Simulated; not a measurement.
**FeB2O2: a two-dimensional sheet**

The structure comes from a generated guess, relaxed at this level; another structure or a mixture of phases may lie lower.

Theory: DFT PBE+D3(BJ), scalar-relativistic, plane waves, PAW. Plane waves to 420 eV, a k mesh through Γ of 18×18×1 on the computed 5-atom cell and Gaussian smearing (0.10 eV); collinear spin from starting moments 1.8 0.0 0.0 0.0 0.0 μB.

This is a two-dimensional sheet: the third axis spans vacuum and isn't periodic.

```yaml
crystal:
  periodic: [true, true, false]
  lattice:
    - [2.85425, -0.00149, 0.00000]
    - [-1.42578, 2.47263, 0.00000]
    - [0.00000, 0.00000, 35.02487]
  atoms:
    - { symbol: Fe, position: [0.66706, 0.33294, 0.32595] }
    - { symbol: B, position: [0.33273, 0.66727, 0.21582] }
    - { symbol: B, position: [0.66607, 0.33393, 0.21576] }
    - { symbol: O, position: [0.00041, 0.99959, 0.29851] }
    - { symbol: O, position: [0.33373, 0.66627, 0.35292] }
```

Formation energies are uncorrected and refer to the elements' standard structures at the same level (O₂ as a molecule).

For FeB2O2, the layer group is p3m1 (No. 69) and the in-plane cell is a = 2.854 Å, b = 2.854 Å, γ = 120.0°. The area per atom is 1.41 Å². The thickness between the outermost nuclei is 4.80 Å and the energy over the elements is −0.11 eV/atom. The band gap over mesh and path is none (metal or semimetal) and the net moment per atom is 0.38 μB. The moment by site is Fe 1.6 μB, the density of states at the Fermi level is 4.3 states/eV per cell and the löwdin character within 0.5 eV of the Fermi level is Fe 3d 57 %, B 2p 31 %, O 2p 10 %. The bader charges (e) is Fe1 1.66, B2 0.03, B3 0.03, O4 -0.88, O5 -0.84.

The last run used collinear spin, an 18×18×1 mesh for its 5-atom cell and Gaussian smearing of 0.10 eV. No Hubbard U is applied to the 3d shell of Fe. Another magnetic order may lie lower. Site moments count only spheres around the atoms; the net moment includes the space between them.

One of the runs behind this (5 atoms in its input, 2 SCF iterations), took 12 min on one thread of Intel Xeon at 2.5 GHz (Skylake/Cascade Lake), with a peak memory of 1.2 GiB. Command: `dft run input.yaml --threads 1 --pin off --max-ram 2560MiB --backend cpu --events-out ev --progress --plain --runs-dir out`. The host was shared, so the time is rough. The program was a development build.
